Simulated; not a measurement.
In PBE in a plane-wave PAW code, SbO$_{2}$ in the monoclinic phase (C2/c; Sb on 4e, Sb on 4d, O on 8f, O on 8f) relaxes to a = 12.231 Å, b = 4.924 Å, c = 5.533 Å, β = 103.2°. Sb on 4d has 6 nearest neighbours from 2.00 Å (octahedral); O on 8f has 3 nearest neighbours from 2.04 Å (trigonal planar); O on 8f has 2 nearest neighbours from 2.00 Å (bent). Its formation energy from the elements is -1.29 eV/atom, with no fitted shifts.

It is gapped at this level: 2.02 eV (indirect).

The first step of the workflow began from a Materials Project structure, measured or hypothetical; the Crystallography Open Database files this formula in space group No. 15, but the cells were not matched. Whether it is the stable phase at ambient conditions was not checked. Symmetry was held in the PBE relaxation; whether a distortion lowers the energy is not shown. The references are the lowest solids computed at this level, not always the standard phases (solids in place of the gases). Scalar-relativistic: spin–orbit coupling is off unless named, which matters more the heavier the elements.

Potentials: the earlier of the program's two PAW sets.
